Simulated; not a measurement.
Input file for the program:

Input:
```yaml
crystal:
  lattice:
    - [0.0, 1.7768800381, 1.7768800381]
    - [1.7768800381, 0.0, 1.7768800381]
    - [1.7768800381, 1.7768800381, 0.0]
  atoms:
    - { symbol: C, position: [0.5, 0.5, 0.5] }
    - { symbol: C, position: [0.75, 0.75, 0.75] }
kpoints:
  mp_grid: { grid: [13, 13, 13] }
  band_path:
    path:
      - [[0.0, 0.0, 0.0], [0.5, 0.0, 0.5], [0.625, 0.25, 0.625]]  # Γ-X-U
      - [[0.375, 0.375, 0.75], [0.0, 0.0, 0.0], [0.5, 0.5, 0.5], [0.5, 0.25, 0.75], [0.5, 0.0, 0.5]]  # K-Γ-L-W-X
      - [VBM, CBM]
    npoints: 18
basis: { xc_grid: 2 }
hamiltonian:
  xc: pbesol
  pseudopotentials: { kind: paw }
scf:
  n_extra_bands: 8
  convergence: { dr2_threshold: 0.0000000001 }
  occupations: { method: fixed }
checkpoint: { write: static.run }
output:
  forces: true
  stress: true
  eigenvalues: true
  cutoff_correction: 700 eV
  dos:
    e_range: [-15.0, 12.0]
    de: 0.05
    nscf_kmesh: { grid: [20, 20, 20] }
    projected: { site_lists: { cell: [C] } }
```

Output (shortened):

```
Pseudopotential: C, paw, valence charge 4
Functional definition: PBEsol
Crystal: 2 atoms, lattice volume = 11.220 Å³
Basis set: ecut = 420 eV, 229 PW (Γ), exchange–correlation on 36×36×36 points (8 copies of the dense FFT grid, shifted against one another)
Bands: 12, of which v1, the nominal top of the filled ones, is band 4 counted from 1 (3 counted from 0)
Symmetry: 48 space group operations
Space group: Fd-3m (ITA 227), of the structure as read, at distance tolerance 2.2e-5 Å
k-points: 84 of 2197
SCF iter   1: F=—  HF=-493.336835 eV  |F-HF|=—  |Δ(HF+E_count)|=         —  Δρ=5.74e-3  dr2=3.00e-3  ethr=1.77e-3  ⟨swp⟩=4.0  Hψ=4783  notcnv=0  defer=468
preconditioner: auto → none
SCF iter   2: F=—  HF=-493.335944 eV  |F-HF|=—  |Δ(HF+E_count)|=   8.90e-4  Δρ=2.02e-3  dr2=3.48e-4  ethr=3.74e-5  ⟨swp⟩=2.0  Hψ=1832  notcnv=0  defer=502
SCF iter   3: F=—  HF=-493.335890 eV  |F-HF|=—  |Δ(HF+E_count)|=   5.44e-5  Δρ=2.68e-4  dr2=3.07e-6  ethr=4.35e-6  ⟨swp⟩=3.0  Hψ=1262  notcnv=0  defer=501
SCF iter   4: F=—  HF=-493.335893 eV  |F-HF|=—  |Δ(HF+E_count)|=   3.05e-6  Δρ=3.29e-5  dr2=8.61e-8  ethr=3.83e-8  ⟨swp⟩=2.0  Hψ=1085  notcnv=0  defer=247
SCF iter   5: F=—  HF=-493.335893 eV  |F-HF|=—  |Δ(HF+E_count)|=   4.53e-7  Δρ=3.07e-6  dr2=4.53e-10  ethr=1.08e-9  ⟨swp⟩=2.0  Hψ=1085  notcnv=0  defer=247
SCF iter   6: F=-493.335893 eV  HF=-493.335893 eV  |F-HF|=3.41e-13  |Δ(HF+E_count)|=  8.53e-13  Δρ=8.42e-8  dr2=5.12e-13  ethr=1.25e-12  ⟨swp⟩=8.8  Hψ=4733  notcnv=0
SCF 1 converged in 6 iterations: F = -493.335893 eV  dr2 = 5.12e-13
NSCF: frozen V_eff on 16 k-points
NSCF: frozen V_eff on 16 k-points
NSCF: frozen V_eff on 16 k-points
NSCF: frozen V_eff on 13 k-points
NSCF: frozen V_eff on 7 k-points
NSCF: frozen V_eff on 10 k-points
NSCF: frozen V_eff on 11 k-points
NSCF: frozen V_eff on 7 k-points
NSCF: frozen V_eff on 10 k-points
NSCF: frozen V_eff on 9 k-points
NSCF: frozen V_eff on 2 k-points
NSCF: frozen V_eff on 11 k-points
NSCF: frozen V_eff on 6 k-points
NSCF: frozen V_eff on 10 k-points
NSCF: frozen V_eff on 11 k-points
NSCF: frozen V_eff on 11 k-points
NSCF: frozen V_eff on 1 k-points
NSCF: frozen V_eff on 7 k-points
NSCF: frozen V_eff on 5 k-points
NSCF: frozen V_eff on 4 k-points
NSCF: frozen V_eff on 2 k-points
NSCF: frozen V_eff on 129 k-points
NSCF: frozen V_eff on 256 k-points
SCF converged after 6 iterations
Free energy (F): -493.335893 eV
Harris-Foulkes:  -493.335893 eV  (|F-HF|=3.41e-13)
Internal energy: -493.335893 eV  (E = F + TS)
E sigma→0 (E₀):  -493.335893 eV
Estimated correction to a cutoff of 700 eV: -0.008127 eV
Fermi energy:    13.487644 eV
--- Per-component energies (eV) ---
  E_band       = 35.323612
  E_kinetic    = 184.678528
  E_local      = -120.846387  (includes V_loc(G=0)·N_el)
  E_nonlocal   = 53.509863
  E_hartree    = 26.157455
  E_xc         = -96.919787
  E_vxc        = -120.695515  (∫ρ·V_xc dr)
  E_paw        = -190.725508  (= ΣΔE_a)
  E_vpaw       = -13.637811  (= ΣTr[D̂ρ^β])
  E_aug_tail   = 0.000017  (compensation charges beyond the density's cutoff)
  E_ewald      = -349.232274
  E_core_change = 0.042201  (= ΣΔE_core)
  E_smearing   =  0.000000  (= −TS)
  E_closure    = 0.000000  (closes the sum)
  Σ components = -493.335893   (vs F -493.335893, Δ=0.00e0)
  [band-id]    e_kinetic+e_local+e_nonlocal+2·e_hartree+e_vxc+e_vpaw+e_augmentation_tail = 35.323606   (vs E_band 35.323612, Δ=-6.64e-6)
--- Forces (eV/Å), atoms counted from 1 ---
  atom   1  C      0.00000000     0.00000000     0.00000000
  atom   2  C      0.00000000     0.00000000     0.00000000
  max |Σ_I F_I| component: 5.78e-17 eV/Å
--- Stress (GPa, compression-positive) ---
        0.017359       0.000000       0.000000
        0.000000       0.017359       0.000000
        0.000000       0.000000       0.017359
  P = ⅓ Tr σ = 0.0174 GPa (0.174 kbar)
--- Band table (eV; the first three rows and the last of 84) ---
  k-point 0: bands = ["-8.1812", "13.4876", "13.4876", "13.4876", "19.0581", "19.0581", "19.0581", "27.0491", "32.5462", "40.0508", "40.0508", "40.8062"]
  k-point 1: bands = ["-8.0157", "12.4041", "13.2026", "13.2026", "19.4305", "19.4305", "19.7022", "27.1752", "32.8289", "37.9684", "37.9684", "40.1949"]
  k-point 2: bands = ["-7.5208", "10.1073", "12.5621", "12.5621", "20.2696", "20.2696", "20.7520", "27.5391", "33.4590", "36.3642", "36.3642", "39.2496"]
  k-point 83: bands = ["0.6504", "2.1143", "4.6527", "5.6484", "23.5554", "23.7089", "25.6877", "26.9527", "33.8604", "35.6531", "42.8241", "44.7423"]
```

Cost: very roughly 2.5 core-seconds on shared cores.

The PBEsol relaxation kept the symmetry of its start.

Potentials: the later of the program's two PAW sets.

The program is a plane-wave DFT code.
